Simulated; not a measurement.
Input file for the program:

Input:
```yaml
crystal:
  lattice:
    - [0.0, 2.694, 2.694]
    - [2.694, 0.0, 2.694]
    - [2.694, 2.694, 0.0]
  atoms:
    - { symbol: Cd, position: [0.0, 0.0, 0.0] }
    - { symbol: F, position: [0.25, 0.25, 0.25] }
    - { symbol: F, position: [0.75, 0.75, 0.75] }
kpoints:
  mp_grid: { grid: [8, 8, 8] }
basis: { xc_grid: 2 }
hamiltonian:
  xc: pbesol
  pseudopotentials: { kind: paw }
scf:
  occupations: { method: gaussian, width: 0.05 }
relax:
  f_tol: 0.02
  max_steps: 150
  cell: {}
output: { eigenvalues: true }
```

Output (shortened):

```
Pseudopotential: Cd, paw, valence charge 20
Pseudopotential: F, paw, valence charge 7
Functional definition: PBEsol
Crystal: 3 atoms, lattice volume = 39.104 Å³
Basis set: ecut = 420 eV, 749 PW (Γ), exchange–correlation on 54×54×54 points (8 copies of the dense FFT grid, shifted against one another)
Bands: 21, of which v1, the nominal top of the filled ones, is band 17 counted from 1 (16 counted from 0)
Symmetry: 48 space group operations
Space group: Fm-3m (ITA 225), of the structure as read, at distance tolerance 3.4e-5 Å
k-points: 29 of 512
SCF iter   1: F=—  HF=-9785.883482 eV  |F-HF|=—  |Δ(HF+E_count)|=         —  Δρ=1.67e-2  dr2=7.02e-2  ethr=1.77e-3  ⟨swp⟩=5.7  Hψ=2450  notcnv=0
preconditioner: auto → none
SCF iter   2: F=—  HF=-9785.867959 eV  |F-HF|=—  |Δ(HF+E_count)|=   1.55e-2  Δρ=8.21e-3  dr2=1.51e-2  ethr=2.07e-4  ⟨swp⟩=2.0  Hψ=1334  notcnv=0
SCF iter   3: F=—  HF=-9785.863448 eV  |F-HF|=—  |Δ(HF+E_count)|=   4.51e-3  Δρ=8.47e-4  dr2=1.51e-4  ethr=4.43e-5  ⟨swp⟩=2.0  Hψ=1080  notcnv=0
SCF iter   4: F=—  HF=-9785.863462 eV  |F-HF|=—  |Δ(HF+E_count)|=   1.32e-5  Δρ=3.91e-4  dr2=2.14e-5  ethr=4.45e-7  ⟨swp⟩=2.1  Hψ=828  notcnv=0
SCF iter   5: F=—  HF=-9785.863500 eV  |F-HF|=—  |Δ(HF+E_count)|=   3.79e-5  Δρ=1.32e-5  dr2=2.41e-8  ethr=6.29e-8  ⟨swp⟩=2.8  Hψ=1109  notcnv=0
SCF iter   6: F=-9785.863500 eV  HF=-9785.863500 eV  |F-HF|=4.29e-9  |Δ(HF+E_count)|=   7.88e-8  Δρ=2.96e-6  dr2=9.86e-10  ethr=7.08e-11  ⟨swp⟩=2.0  Hψ=2020  notcnv=0
SCF 1 converged in 6 iterations: F = -9785.863500 eV  dr2 = 9.86e-10
relax step   1: F+E_penalty+E_count = -9785.86349960 eV  Δ(F+E_penalty+E_count) = +0.000e0 eV  max|allowed force component| = 4.240e-18 eV/Å  Δτ_max = 0.0000 Å  P = -0.245 GPa  Ω = 39.104 Å³  (6 SCF iters, dr2 threshold 1.00e-7 eV, accepted)
Crystal: 3 atoms, lattice volume = 39.022 Å³
iter 1 solved again at ethr=1.52e-7 eV; its pass at ethr=3.10e-3 eV (dr2=5.16e-5 eV) is discarded
SCF iter   1: F=—  HF=-9785.863898 eV  |F-HF|=—  |Δ(HF+E_count)|=         —  Δρ=2.60e-4  dr2=3.98e-5  ethr=1.52e-7  ⟨swp⟩=2.3  Hψ=2935  notcnv=0
preconditioner: auto → none
SCF iter   2: F=—  HF=-9785.863928 eV  |F-HF|=—  |Δ(HF+E_count)|=   2.94e-5  Δρ=2.29e-4  dr2=9.28e-6  ethr=1.17e-7  ⟨swp⟩=2.0  Hψ=928  notcnv=0
SCF iter   3: F=—  HF=-9785.863925 eV  |F-HF|=—  |Δ(HF+E_count)|=   2.56e-6  Δρ=5.67e-5  dr2=8.36e-7  ethr=2.73e-8  ⟨swp⟩=2.0  Hψ=965  notcnv=0
SCF iter   4: F=-9785.863925 eV  HF=-9785.863925 eV  |F-HF|=4.23e-8  |Δ(HF+E_count)|=   2.71e-7  Δρ=1.90e-5  dr2=8.70e-8  ethr=4.43e-10  ⟨swp⟩=5.0  Hψ=2465  notcnv=0
SCF 2 converged in 4 iterations: F = -9785.863925 eV  dr2 = 8.70e-8
relax step   2: F+E_penalty+E_count = -9785.86392482 eV  Δ(F+E_penalty+E_count) = -4.252e-4 eV  max|allowed force component| = 3.161e-17 eV/Å  Δτ_max = 0.0000 Å  P = -0.002 GPa  Ω = 39.022 Å³  energy of the carried Pulay correction = +3.620e-4 eV  (4 SCF …
Crystal: 3 atoms, lattice volume = 39.022 Å³
iter 1 solved again at ethr=1.52e-8 eV; its pass at ethr=3.10e-3 eV (dr2=5.18e-6 eV) is discarded
SCF iter   1: F=—  HF=-9785.863603 eV  |F-HF|=—  |Δ(HF+E_count)|=         —  Δρ=1.53e-5  dr2=5.77e-8  ethr=1.52e-8  ⟨swp⟩=3.0  Hψ=4156  notcnv=0
preconditioner: auto → none
SCF iter   2: F=—  HF=-9785.863644 eV  |F-HF|=—  |Δ(HF+E_count)|=   4.09e-5  Δρ=8.21e-6  dr2=1.07e-8  ethr=1.70e-10  ⟨swp⟩=2.0  Hψ=986  notcnv=0
SCF iter   3: F=—  HF=-9785.863644 eV  |F-HF|=—  |Δ(HF+E_count)|=   4.85e-9  Δρ=1.93e-6  dr2=9.40e-10  ethr=3.14e-11  ⟨swp⟩=2.7  Hψ=1085  notcnv=0
SCF iter   4: F=—  HF=-9785.863644 eV  |F-HF|=—  |Δ(HF+E_count)|=  3.09e-11  Δρ=1.13e-6  dr2=3.37e-10  ethr=2.76e-12  ⟨swp⟩=2.1  Hψ=967  notcnv=0
SCF iter   5: F=-9785.863644 eV  HF=-9785.863644 eV  |F-HF|=1.27e-11  |Δ(HF+E_count)|=  5.46e-11  Δρ=1.94e-7  dr2=5.69e-12  ethr=1.00e-12  ⟨swp⟩=4.0  Hψ=2924  notcnv=0
SCF 3 converged in 5 iterations: F = -9785.863644 eV  dr2 = 5.69e-12
relax step   3: F+E_penalty+E_count = -9785.86364378 eV  Δ(F+E_penalty+E_count) = +2.810e-4 eV  max|allowed force component| = 2.776e-17 eV/Å  Δτ_max = 0.0000 Å  P = -0.020 GPa  Ω = 39.022 Å³  stress off target by 1.96e-2 GPa  SCF on the basis re-selected at …
basis re-selected at this cell: Δ(F+E_penalty+E_count) = +2.810e-4 eV, ΔP = -0.017 GPa vs the last step
the relaxation is at rest under the 48 symmetry operations that the run kept from its start: a minimum is not shown …
SCF converged after 5 iterations
Stability not checked: this state was not tested for a lower state beside it, because too few of the mixer's solves of this state at the end of the SCF gave a …
Free energy (F): -9785.863644 eV
Harris-Foulkes:  -9785.863644 eV  (|F-HF|=1.27e-11)
Internal energy: -9785.863644 eV  (E = F + TS)
E sigma→0 (E₀):  -9785.863644 eV
Fermi energy:    7.815734 eV
--- Per-component energies (eV) ---
  E_band       = -482.964901
  E_kinetic    = 916.819257
  E_local      = -4228.586285  (includes V_loc(G=0)·N_el)
  E_nonlocal   = 187.996415
  E_hartree    = 1869.632912
  E_xc         = -331.104835
  E_vxc        = -421.757066  (∫ρ·V_xc dr)
  E_paw        = -4404.542022  (= ΣΔE_a)
  E_vpaw       = -676.707184  (= ΣTr[D̂ρ^β])
  E_aug_tail   = 0.004032  (compensation charges beyond the density's cutoff)
  E_ewald      = -3796.509963
  E_core_change = 0.426845  (= ΣΔE_core)
  E_smearing   =  0.000000  (= −TS)
  E_closure    =  0.000000  (closes the sum)
  Σ components = -9785.863644   (vs F -9785.863644, Δ=0.00e0)
  [band-id]    e_kinetic+e_local+e_nonlocal+2·e_hartree+e_vxc+e_vpaw+e_augmentation_tail = -482.965007   (vs E_band -482.964901, Δ=-1.06e-4)
--- Forces (eV/Å), atoms counted from 1 ---
  atom   1  Cd     0.00000000     0.00000000     0.00000000
  atom   2  F      0.00000000     0.00000000     0.00000000
  atom   3  F      0.00000000     0.00000000     0.00000000
  max |Σ_I F_I| component: 1.39e-17 eV/Å
--- Stress (GPa, compression-positive) ---
       -0.019643       0.000000       0.000000
        0.000000      -0.019643       0.000000
        0.000000       0.000000      -0.019643
  P = ⅓ Tr σ = -0.0196 GPa (-0.196 kbar)
--- Band table (eV; the first three rows and the last of 29) ---
  k-point 0: bands = ["-91.9082", "-53.0439", "-53.0439", "-53.0439", "-14.3798", "-13.2440", "0.7142", "0.7142", "0.7142", "1.9732", "1.9732", "5.3387", "5.3387", "5.3387", "5.8575", "5.8575", "5.8575", "9.2864", "18.8562", "18.8562", "18.8562"]
  k-point 1: bands = ["-91.9081", "-53.0443", "-53.0440", "-53.0440", "-14.3285", "-13.2894", "0.7745", "0.7745", "0.8832", "1.9541", "1.9541", "4.8556", "5.2358", "5.2358", "5.7402", "5.8650", "5.8650", "9.8780", "18.1424", "19.0898", "19.0898"]
  k-point 2: bands = ["-91.9081", "-53.0452", "-53.0442", "-53.0442", "-14.1891", "-13.4122", "0.9143", "0.9143", "1.3390", "1.9378", "1.9378", "4.1085", "4.9503", "4.9503", "5.2033", "5.8976", "5.8976", "11.1949", "16.9729", "19.6938", "19.6938"]
  k-point 28: bands = ["-91.9080", "-53.0457", "-53.0457", "-53.0449", "-13.7625", "-13.7625", "1.3021", "1.6637", "1.7107", "1.8584", "1.8584", "2.8208", "3.7310", "4.7869", "4.7869", "5.7210", "6.3435", "14.3316", "17.6389", "17.8865", "17.8865"]
--- Relaxed structure (2 steps of the walk, 2 accepted, 1 SCFs on fresh bases) ---
  F+E_penalty+E_count = -9785.86364378 eV   max|allowed force component| = 2.776e-17 eV/Å   (the final SCF, on the basis selected at the relaxed cell)
  cell:  # Å, volume = 39.0222 Å³
    - [0.0, 2.6921171993977695, 2.6921171993977695]
    - [2.6921171993977695, 0.0, 2.6921171993977695]
    - [2.6921171993977695, 2.6921171993977695, 0.0]
  atoms:
    - { symbol: Cd, position: [0.0, 0.0, 0.0] }
    - { symbol: F, position: [0.25, 0.25, 0.25] }
    - { symbol: F, position: [0.75, 0.75, 0.75] }
```

Cost: very roughly 5 core-seconds on shared cores.

The cell was relaxed with PBEsol under the symmetry of its start. Spin–orbit coupling is left out wherever it is not named.

Potentials: the later of the program's two PAW sets.

The program is a plane-wave DFT code.
